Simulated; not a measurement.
Structure search for SrTiO

Computed with DFT PBE, scalar-relativistic, plane waves, PAW. Settings: cutoff 420 eV, Γ-centred meshes spaced at most about 0.3 Å⁻¹, and about 0.25 Å⁻¹ or finer for metals (2π included), Gaussian smearing. Spin is collinear in cells that carry moments; the others ran without spin or lost their moments.

Energies over the elements count from the elements' standard structures at the same level (O₂ as a molecule), with no fitted energy shifts.

All energies are static (0 K, no zero-point motion). Larger cells and other orderings weren't all tried, so the list isn't exhaustive. The magnetic state reached may not be the lowest.

Invented guesses were relaxed alike, and ends that match in structure, energy and magnetic state were merged. ΔE counts from the first row. Coordination counts O atoms around Sr and Ti (those within 1.25 times the shortest such distance or 1.15 times the sum of covalent radii; the shortest distance is added where it is long for a bond). The ends were matched against large subsets of the Crystallography Open Database and the Materials Project, so a missing match doesn't prove that a structure is unreported.

```csv
#,reached from,type and space group,atoms,Å³/atom,coordination,ΔE (meV/atom),gap on mesh (eV),moments,in databases
1,YCoC type (P4/mmm),P4/mmm (No. 123),3,19.7,"Sr 4, Ti 2",0,0.00,"parallel, 0.6 μB",no match
2,SrGaGe type (P-6m2),P-6m2 (No. 187),3,21.6,"Sr 6 from 3.7 Å, Ti 3",374,0.00,none,no match
3,random cell,P4/mmm (No. 123),3,21.1,"Sr 8 from 4.1 Å, Ti 4",721,0.00,none,no match
4,random cell,P4/mmm (No. 123),3,30.0,"Sr 4, Ti 8 from 4.6 Å",1045,0.00,"parallel, 2.2 μB",no match
5,HoCoC type (P4/mmm),P4/mmm (No. 123),3,38.5,"Sr 2, Ti 8 from 4.2 Å",2014,0.00,"parallel, 2.4 μB",no match
```

The lowest: Space group P4/mmm (No. 123), tetragonal, a = 3.862 Å, c = 3.956 Å. Sr has 4 O at 2.73 Å, 8 Ti at 3.37 Å and 6 Sr at 3.86–3.96 Å; around Ti lie 2 O at 1.98 Å and 8 Sr at 3.37 Å; around O lie 2 Ti at 1.98 Å and 4 Sr at 2.73 Å. Its energy over the elements is −1.49 eV/atom. A negative formation energy is needed for stability but isn't enough: competing phases decide. An observed structure of this formula, if there is one, may be missing.

```cif
data_structure
_symmetry_space_group_name_H-M 'P4/mmm'
_symmetry_Int_Tables_number 123
_cell_length_a 3.8624
_cell_length_b 3.8624
_cell_length_c 3.9555
_cell_angle_alpha 90.000
_cell_angle_beta 90.000
_cell_angle_gamma 90.000
_cell_volume 59.01
loop_
_atom_site_label
_atom_site_type_symbol
_atom_site_symmetry_multiplicity
_atom_site_Wyckoff_symbol
_atom_site_fract_x
_atom_site_fract_y
_atom_site_fract_z
_atom_site_occupancy
Sr1 Sr 1 a 0.00000 0.00000 0.00000 1
Ti1 Ti 1 d 0.50000 0.50000 0.50000 1
O1 O 1 c 0.50000 0.50000 0.00000 1
```

The second: Space group P-6m2 (No. 187), hexagonal, a = 3.454 Å, c = 6.280 Å. Sr has 6 Sr at 3.45 Å, 6 O at 3.72 Å and 6 Ti at 3.72 Å; Ti is surrounded by 3 O at 1.99 Å, 6 Ti at 3.45 Å and 6 Sr at 3.72 Å; O has 3 Ti at 1.99 Å, 6 O at 3.45 Å and 6 Sr at 3.72 Å. Counting O atoms around Sr and Ti, the first has Sr 4, Ti 2 and the second has Sr 6 from 3.7 Å, Ti 3. Cells relaxed within their symmetry can be saddle points. Some structure types and database cells were kept out of the candidates from the start, so a known form may be missing.
